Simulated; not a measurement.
An input for a plane-wave PAW code:

```yaml
crystal:
  lattice:
    - [3.7134825573, 0.0, 0.0]
    - [0.0, 3.7134825573, 0.0]
    - [0.0, 0.0, 3.7134825573]
  atoms:
    - { symbol: Pa, position: [0.0, 0.0, 0.0], spin: 1.31 }
    - { symbol: Ag, position: [0.5, 0.5, 0.5] }
basis:
  ecutwfc: 420
  ecutrho_ratio: 4
kpoints:
  mp_grid: { grid: [6, 6, 6] }
hamiltonian:
  xc: pbe
  hubbard: { sites: [{ species: Pa, l: f, u_eff: 3.0 }] }
scf:
  occupations: { method: gaussian, width: 0.05 }
  lower_state_search: "off"
output:
  forces: true
  stress: true
  eigenvalues: true
  populations: true
  hubbard: { sites: [{ species: Pa, l: f }] }
magnetization:
  spin_polarized: true
```

This is a trial structure made by placing the elements on a prototype's sites, so it needn't be the stable form.

Problem. Predict the main results.

Solution. Pressure -1.9 GPa, gap on the mesh zero (metallic), site spin moments Pa 1.32 μB (PBE+U, scalar-relativistic).

What the program printed, in part:

```
Ag: projections on atomic orbitals take those of the free atom [Ar 3d10] 4s2 4p6 4d10 5s1, of charge +0.00 (hamiltonian.pseudopotentials.projection_atoms); the dataset's partial waves leave at most 1.2e-5 of an orbital's norm unspanned inside its sphere
band count auto-derived: 26, from the close of a first SCF at 21 (N_el = 32.0; filled up to band 16; 21 by the electrons, moments and atoms)
Pseudopotentials: kind: paw
Pseudopotential: Pa, paw, valence charge 13, recommended cutoff 420 eV (normal), Pa.paw
Pseudopotential: Ag, paw, valence charge 19, recommended cutoff 420 eV (normal), Ag.paw
Crystal: 2 atoms, lattice volume = 51.209 Å³
Basis set: ecut = 420 eV, 1021 PW (Γ), exchange–correlation on 50×50×50 points (8 copies of the dense FFT grid, shifted against one another)
Bands: 21, of which v1, the nominal top of the filled ones, is band 16 counted from 1 (15 counted from 0)
Symmetry: 48 space group operations
Space group: Pm-3m (ITA 221), of the structure as read, at distance tolerance 3.7e-5 Å
Magnetic group: BNS 221.92 (UNI 1594), of the structure as read, at distance tolerance 3.7e-5 Å
k-points: 20 of 216
Initial density: superposition of atomic densities (chi_scale 0.1, normalization cell)
Starting moments: Σ|m| = 1.31 μB on 1 of 2 sites
Initial wavefunctions: pseudopotential atomic-orbital guess
Functional: x = pbe(κ = 0.804, μ = 0.21951), c = pbe(β = 0.06672)
```

SCF trace (energy estimate counted from the last row; the run made several SCF loops, for ionic steps, more bands or searches for a lower state, numbered loop.iteration):
```tsv
iteration	ΔE (eV)	density residual (eV)	M (μB)
1.1	-1.187	5.73e0	0.379
1.2	-0.358	2.32e0	0.273
1.3	0.213	1.05e-1	0.888
1.4	0.194	8.11e-2	0.971
1.5	0.162	1.37e-1	0.839
1.6	0.165	1.37e-3	1.041
1.7	0.155	3.04e-3	1.124
1.8	0.146	1.69e-3	1.152
1.9	0.133	1.55e-2	1.256
1.10	0.115	6.05e-2	1.218
1.11	0.109	3.23e-2	1.454
1.12	0.070	1.36e-1	1.647
1.13	0.014	3.79e-1	1.783
…	…	…	…
1.36	0.000	8.75e-7	1.753
1.37	0.000	1.70e-8	1.753
2.1	0.000	1.48e-8	1.753
2.2	0.000	4.18e-9	1.753
```

```
SCF 2 converged in 2 iterations: F = -21235.802360 eV  dr2 = 4.18e-9
SCF converged after 39 iterations (37 of them on 21 bands)
Magnetization: 1.7531 μB (16.8766 up, 15.1234 down)
Absolute magnetization: 1.7982 μB (∫|ρ↑−ρ↓|, with the PAW one-centre terms)
Per-site moments (μB) at R_I (Å): [(1.32251, 1.32659), (0.00857, 1.32659)]
Free energy (F): -21235.802360 eV
E sigma→0 (E₀):  -21235.799352 eV
Entropy (-TS):   -0.006016 eV (-3.008 meV/atom)
Fermi energy:    15.699569 eV
--- Per-component energies (eV) ---
  E_band       = -276.623089
  E_kinetic    = 770.550475
  E_local      = -3231.526384  (includes V_loc(G=0)·N_el)
  E_nonlocal   = 268.156141
  E_hartree    = 1418.476415
  E_xc         = -418.455971
  E_vxc        = -411.066126  (∫ρ·V_xc dr)
  E_hubbard    = 1.448377  (on-site DFT+U / exact-exchange correction)
  E_vhub       = 0.775023  (the Hubbard potential's part of the band-sum identity)
  E_paw        = -16360.810185  (= ΣΔE_a)
  E_vpaw       = -510.464527  (= ΣTr[D̂ρ^β])
  E_aug_tail   = 0.000309  (compensation charges beyond the density's cutoff)
  E_ewald      = -3683.635522
  E_smearing   = -0.006016  (= −TS)
--- Forces (eV/Å), atoms counted from 1 ---
  atom   1  Pa     0.00000000     0.00000000     0.00000000
  atom   2  Ag     0.00000000     0.00000000     0.00000000
--- Stress (GPa, compression-positive) ---
       -1.870071       0.000000       0.000000
        0.000000      -1.870071       0.000000
        0.000000       0.000000      -1.870071
  P = ⅓ Tr σ = -1.8701 GPa (-18.701 kbar)
--- Löwdin populations: 2 sites ---
  site symbol       q [e]    m [muB]
     0     Pa     13.4854     1.7702
     1     Ag     18.4192    -0.0081
--- Occupation matrices: 1 shell (run DFT+U table (all-electron-ortho-atomic); ε = 1.57e-3) ---
  Pa0 f_5F up     Tr n = 1.2700  λ = 0.024 0.031 0.031 0.031 0.384 0.384 0.384
  Pa0 f_5F dn     Tr n = 0.1444  λ = 0.014 0.014 0.014 0.020 0.028 0.028 0.028
```

A lower electronic state was seen at or near this cell, so these numbers belong to a metastable solution. Scalar-relativistic only: spin–orbit splittings of the heavy atoms' levels are missing. Site moments are of spin, integrated over atomic spheres. Outside insulating oxides and halides a U of this size tends to overlocalise the f electrons and swell the cell by several per cent or more; the magnetism that it makes in a metal isn't a prediction either. The k-mesh is coarse, so small energy differences aren't converged.

Cost: of two timed runs behind this (inputs of 2 atoms), the shorter took 35 s of wall time and the longer 51 s, on 2 threads (processor not recorded). Of these: PBE+U single point, 35 s. The program was a development build.
